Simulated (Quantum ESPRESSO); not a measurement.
```yaml
crystal:
  lattice:
    - [0.00000, 5.42738, 5.42738]
    - [5.42738, 0.00000, 5.42738]
    - [5.42738, 5.42738, 0.00000]
  atoms:
    - { symbol: Cs, position: [0.75000, 0.75000, 0.75000] }
    - { symbol: Cs, position: [0.25000, 0.25000, 0.25000] }
    - { symbol: Li, position: [0.50000, 0.50000, 0.50000] }
    - { symbol: La, position: [0.00000, 0.00000, 0.00000] }
    - { symbol: Cl, position: [0.74384, 0.25616, 0.25616] }
    - { symbol: Cl, position: [0.25616, 0.74384, 0.74384] }
    - { symbol: Cl, position: [0.25616, 0.74384, 0.25616] }
    - { symbol: Cl, position: [0.74384, 0.25616, 0.74384] }
    - { symbol: Cl, position: [0.25616, 0.25616, 0.74384] }
    - { symbol: Cl, position: [0.74384, 0.74384, 0.25616] }
```
The geometry is a computed Materials Project entry, not a measured one. It is Cs2LiLaCl6 in Fm-3m; whether this form has been observed was not checked. Stability against distortions was not tested. The run has no spin polarisation.

A lattice sum over point charges, one formal value an element (Cs +1, Li +1, La +3, Cl -1), with no Sternheimer factor, costs far less than a self-consistent run. Taken along the main axis of each site's self-consistent tensor, it gives:

```
site                          V along that axis, point charges (a.u.)
----------------------------  ---------------------------------------
Cl (atoms 5, 6, 7, 8, 9, 10)                                    0.038
```

**Question.** How do the values of PBE PAW (JTH datasets; density from pw.x of a modified build of Quantum ESPRESSO, gradients reconstructed from it by a script) compare?

**Answer.** 
| site | Vzz, PAW (a.u.) | PAW over point charges |
|---|---|---|
| Cl | 0.314 | 8.4 |
  Cores are frozen. Against all-electron runs on small test molecules, this scheme's |Vzz| missed by −3 to −9 % on Cl.
